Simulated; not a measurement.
MgS in space group P4_2/mmc (No. 131; Mg on 2c, S on 2e) under volume change, r²SCAN in a plane-wave PAW code, shape and atoms relaxed at each volume.

```tsv
V (Å³/atom)	E − E(relaxed) (meV/atom)	P (GPa)	gap on the k-mesh (eV)
20.990	35.3	5.86	1.64
21.682	14.9	3.62	1.65
22.374	3.5	1.68	1.66
23.066	0.0	0.00	1.68
23.758	3.2	-1.45	1.58
24.450	12.2	-2.71	1.48
25.142	26.3	-3.80	1.39
```

Task: What does a third-order Birch–Murnaghan fit give for V₀, B₀ and B′?

Result: V₀ = 23.07 Å³/atom, B₀ = 51.9 GPa, B′ = 3.8.

A made-up cell: these elements were put on the sites of a structure type; neither database checked (COD, Materials Project) lists it. COD files the formula under space group No. 225, so this cell is another polymorph or a model. Whether it is the stable phase at ambient conditions was not checked. Symmetry was held in the r²SCAN relaxation. At this level the phase is mechanically unstable.

Potentials: the later of the program's two PAW sets.
